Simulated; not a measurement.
# ZrC and its competing phases

All numbers below come from DFT PBE, scalar-relativistic, plane waves, PAW. Settings: cutoff 420 eV, Γ-centred meshes spaced at most about 0.3 Å⁻¹, and about 0.25 Å⁻¹ or finer for metals (2π included), Gaussian smearing. No spin polarisation.

The zero of energy is the elements' standard structures at the same level; no fitted shifts are applied.

Temperature and zero-point effects are left out. The reference form of C is held partly by dispersion forces, which this level lacks.

The competitors are the elements and 2 reference phases of this chemical system (from databases or known types: Zr10C9, ZrC), relaxed at the same level; other known phases may be missing.

The candidate was reached from: random cell.

```cif
data_structure
_symmetry_space_group_name_H-M 'P4/mmm'
_symmetry_Int_Tables_number 123
_cell_length_a 3.1818
_cell_length_b 3.1818
_cell_length_c 4.1182
_cell_angle_alpha 90.000
_cell_angle_beta 90.000
_cell_angle_gamma 90.000
_cell_volume 41.69
loop_
_atom_site_label
_atom_site_type_symbol
_atom_site_symmetry_multiplicity
_atom_site_Wyckoff_symbol
_atom_site_fract_x
_atom_site_fract_y
_atom_site_fract_z
_atom_site_occupancy
Zr1 Zr 1 c 0.50000 0.50000 0.00000 1
C1 C 1 a 0.00000 0.00000 0.00000 1
```

Problem. Is it stable, and against what?

Solution. Not the lowest form: another structure of the same formula lies lower. Its formation energy is 0.426 eV/atom. The lowest competing phase at this composition is this:

```json
{"phase": "ZrC", "space group": "Fm-3m (No. 225)", "source": "textbook type", "share of atoms": "1.0000", "ΔE_f (eV/atom)": "-0.858"}
```

The candidate lies 1.28 eV/atom above this phase. The candidate matches no cell in the subsets of the Crystallography Open Database and the Materials Project at hand. A phase this far over the hull is unlikely to be made.
